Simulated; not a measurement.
A starting guess for TaMo:

```
CELL_PARAMETERS angstrom
      0.00000     2.60315     2.60315
      2.60315     0.00000     2.60315
      2.60315     2.60315     0.00000
ATOMIC_POSITIONS crystal
  Ta 0.00000 0.00000 0.00000
  Mo 0.50000 0.50000 0.50000
```

**Question.** What pressure does plane-wave PAW PBE find here?

**Answer.** 14.9 GPa.

**Question.** Cell and atoms are relaxed under the start's symmetry. What changes?

**Answer.** The volume grows by 7.9 % and the energy changes by -61 meV/atom; space group Fm-3m. Structure at the end of this first relaxation, on an 11 × 11 × 11 k-mesh:
```
CELL_PARAMETERS angstrom
      0.00000     2.67018     2.67018
      2.67018     0.00000     2.67018
      2.67018     2.67018     0.00000
ATOMIC_POSITIONS crystal
  Ta 0.00000 0.00000 0.00000
  Mo 0.50000 0.50000 0.50000
```

The start of the workflow was typed in or built on a structure type; neither database checked (COD, Materials Project) lists it. This rock-salt cell is hypothetical: real Ta–Mo alloys are bcc. Symmetry was held in the PBE relaxation; its stability against distortions is not shown here. No spin polarisation was allowed. Scalar-relativistic: spin–orbit coupling is off unless named, which matters more the heavier the elements.

Potentials: the earlier of the program's two PAW sets.
